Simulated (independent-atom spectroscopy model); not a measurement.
## Simulated characterisation of Cs₂SnF₆

Density 4.806 g/cm³ (from a DFT-relaxed cell); formula mass 499 g/mol; mass fractions Cs 53.3 %, Sn 23.8 %, F 22.9 %.

**Electron-excited X-ray lines.** Calculated thin-foil intensities (RBEB ionisation, xraylib yields and rates) for an ideal detector. Only a fixed set of main lines is modelled (Kα, Kβ; from Sc Lℓ, Lη, Lα, Lβ1-4,6,15, Lγ1-3; from Gd Mα and Mβ, which are rough), and Siegbahn partners within 80 eV are merged at their weighted mean. Lines under 0.5 % are left out.

Conditions: 100 keV beam, spectrum up to 40 keV.

```
energy (keV)  assignment  relative intensity
       0.677     F Kα1,2               100.0
       3.045       Sn Lℓ                0.98
       3.443    Sn Lα1,2                26.0
       3.663      Sn Lβ1                11.0
       3.734    Sn Lβ3,4                 4.6
       3.795       Cs Lℓ                 1.8
       3.905   Sn Lβ2,15                 3.1
       4.132      Sn Lγ1                 1.3
       4.142       Cs Lη                0.60
       4.285    Cs Lα1,2                48.3
       4.376    Sn Lγ2,3                0.90
       4.620      Cs Lβ1                21.4
       4.690    Cs Lβ3,4                 8.5
       4.935   Cs Lβ2,15                 7.3
       5.281      Cs Lγ1                 3.3
       5.549    Cs Lγ2,3                 1.9
      25.044      Sn Kα2                 1.9
      25.271      Sn Kα1                 3.5
      28.471    Sn Kβ1,3                0.98
      30.625      Cs Kα2                 2.4
      30.973      Cs Kα1                 4.5
      34.964    Cs Kβ1,3                 1.3
```

**X-ray optical constants.** Calculated from Henke scattering factors for independent atoms, n = 1 − δ + iβ; rough below about 100 eV and near edges. The attenuation length counts photoabsorption alone, and no critical angle is given where β exceeds 0.3 δ.

```csv
hν (eV),δ,β,attenuation length (μm),critical angle (°)
54.9,4.278e-02,6.879e-02,0.0261,–
93.9,2.098e-02,5.032e-02,0.0209,–
392.4,2.717e-03,6.405e-04,0.393,4.22
676.8,6.664e-04,3.449e-04,0.423,–
1740,2.610e-04,6.861e-05,0.827,1.31
1970,2.060e-04,4.499e-05,1.11,1.16
2293.2,1.529e-04,2.672e-05,1.61,1.00
2984.3,8.956e-05,1.064e-05,3.11,0.767
8047.8,1.318e-05,1.380e-06,8.88,0.294
10200,8.257e-06,5.774e-07,16.8,0.233
```

The total electron density is 1.24 per Å³.

**Photon attenuation.** Mixture-rule values, computed from tabulated elemental coefficients (Elam et al. 2002): photoabsorption, coherent and incoherent scattering.

```tsv
hν (keV)	μ/ρ (cm²/g)	half-value layer (mm)	photo (%)	coherent (%)	incoherent (%)
8.048	231.0	0.00624	98.8	1.2	0.0
15	44.24	0.0326	96.5	3.3	0.2
17.48	29.29	0.0492	95.5	4.2	0.3
20	20.42	0.0706	94.4	5.1	0.5
42.5	14.84	0.0972	96.8	2.4	0.8
59.54	6.131	0.235	94.7	3.4	1.9
113	1.147	1.26	84.1	6.0	9.9
151	0.5707	2.53	73.9	7.2	18.9
661.7	0.07632	18.9	10.6	3.2	86.2
```

**Photoelectron survey.** Peak areas are calculated for a homogeneous solid (computed cross sections, dipole angular factors, TPP-2M paths, tabulated binding energies of the elements, no chemical shifts). The TPP-2M gap parameter is set to 0, which shortens the paths if the solid is an insulator. At this photon energy non-dipole terms are ignored and TPP-2M is extrapolated. Listed are full shells bound by more than 14 eV, with kinetic energy above 150 eV and area above 1 % of the strongest (a doublet is listed only if both partners pass the cuts on binding and kinetic energy, and then whole if its stronger partner passes 1 %); Auger lines and the 2s levels of N, O and F are left out, and shallow levels are bands in real solids.

Conditions: photon energy 5414.7 eV, 54.7° between source and analyser.

Peaks as binding energy (eV) (assignment, relative intensity): 22.7 (Cs 5s, 2.3), 23.9 (Sn 4d5/2, 2.0), 24.9 (Sn 4d3/2, 1.5), 77.5 (Cs 4d5/2, 9.6), 79.8 (Cs 4d3/2, 6.9), 83.6 (Sn 4p, 10.9), 137.1 (Sn 4s, 4.8), 161.3 (Cs 4p3/2, 22.4), 172.4 (Cs 4p1/2, 12.5), 232.3 (Cs 4s, 13.5), 484.9 (Sn 3d5/2, 14.5), 493.2 (Sn 3d3/2, 10.3), 685.4 (F 1s, 41.2), 714.6 (Sn 3p3/2, 35.8), 726.6 (Cs 3d5/2, 51.3), 740.5 (Cs 3d3/2, 36.9), 756.5 (Sn 3p1/2, 19.7), 884.7 (Sn 3s, 20.5), 1003.0 (Cs 3p3/2, 97.5), 1071.0 (Cs 3p1/2, 53.4), 1211.0 (Cs 3s, 49.0), 3929.0 (Sn 2p3/2, 100.0), 4156.0 (Sn 2p1/2, 49.0), 4465.0 (Sn 2s, 26.7).
